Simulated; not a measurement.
ZnSnP$_{2}$ (chalcopyrite)

```
ZnSnP2
1.0
   -2.85117     2.85117     5.71777
    2.85117    -2.85117     5.71777
    2.85117     2.85117    -5.71777
Zn Sn P
2 2 4
Direct
  0.75000   0.25000   0.50000
  0.00000   0.00000   0.00000
  0.25000   0.75000   0.50000
  0.50000   0.50000   0.00000
  0.10277   0.12500   0.47777
  0.64723   0.62500   0.52223
  0.37500   0.89723   0.02223
  0.87500   0.35277   0.97777
```

E(V) scan at fixed shape, V₀ the volume above. The atoms relax within the cell's symmetry.

All values below come from PBE (plane waves to 420 eV, PAW, scalar-relativistic). k mesh 8×8×8 (Γ-centred), Fermi-Dirac smearing 0.05 eV. E stands for the smeared free energy. With the shape held, the modulus is that of even scaling; a crystal free to change shape is softer. Relaxed ZnSnP2 has the space group of a phase filed in the COD or a table of measured cells, and wasn't matched to it further. ZnSnP2 was relaxed with its symmetry unable to fall. ΔE is measured from the relaxed starting cell.

| V (Å³/atom) | ΔE (meV/atom) |
|---|---|
| 20.916 | 57.2 |
| 21.304 | 38.4 |
| 21.691 | 23.8 |
| 22.078 | 12.9 |
| 22.466 | 5.6 |
| 22.853 | 1.4 |
| 23.240 | 0.0 |
| 23.628 | 1.3 |
| 24.015 | 4.9 |
| 24.402 | 10.7 |
| 24.790 | 18.5 |
| 25.177 | 28.1 |
| 25.564 | 39.3 |

### Question
What is the fitted pressure derivative B₀′?

### Answer
4.6.

### Question
What bulk modulus at fixed cell shape B₀ follows from a third-order Birch-Murnaghan fit?

### Answer
64.7 GPa. Check by three points about V = 23.240 Å³/atom, step 0.387: d²E/dV² ≈ (1.4 − 2·0.0 + 1.3) meV / 0.387² = 0.0180 eV/Å⁶, and V·d²E/dV² × 160.2 = 67.0 GPa.

(A scan under strain: stresses follow from slopes of the energy per volume, elastic moduli from its curvatures.)
